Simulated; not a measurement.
MoPd:
```xyz
2
Lattice="3.1198 0.0000 0.0000 0.0000 3.1198 0.0000 0.0000 0.0000 3.1198" Properties=species:S:1:pos:R:3 pbc="T T T"
Pd     0.0000     0.0000     0.0000
Mo     1.5599     1.5599     1.5599
```

Relaxed with PBEsol. Special points in fractions of this cell's reciprocal vectors: Γ (0.000, 0.000, 0.000); X (0.000, 0.500, 0.000); M (0.500, 0.500, 0.000); R (0.500, 0.500, 0.500).

**Question.** List the band energies nearest the Fermi level at these points for DFT-PBEsol with spin–orbit coupling with PAW potentials.

**Answer.** In eV from the Fermi level; about four levels below and three above (degenerate sets whole), none deeper than 8.9 eV; points with the same levels are listed once.

```json
[
 {"k": "Γ", "below": "-0.13 -0.13 -0.13 -0.13", "above": "2.24 2.24 2.24 2.24"},
 {"k": "X", "below": "-0.54 -0.54 -0.23 -0.23", "above": "1.18 1.18 3.52 3.52"},
 {"k": "M", "below": "-1.81 -1.81 -1.12 -1.12", "above": "0.38 0.38 0.95 0.95"},
 {"k": "R", "below": "-1.74 -1.74 -1.74 -1.74", "above": "2.62 2.62 2.62 2.62"}
]
```

Space group Pm-3m (CsCl type). The start of the workflow was typed in or built on a structure type; neither database checked (COD, Materials Project) lists it. Whether it is the stable phase at ambient conditions was not checked. Symmetry was held in the PBEsol relaxation. At this level the phase is mechanically unstable. No spin polarisation was allowed. Its formation energy is positive at this level, so the cell may be metastable or incomplete.

Potentials: the earlier of the program's two PAW sets. The files were generated under PBE; for other functionals the program regenerates the frozen cores, and for LDA and PBEsol the local potential too.
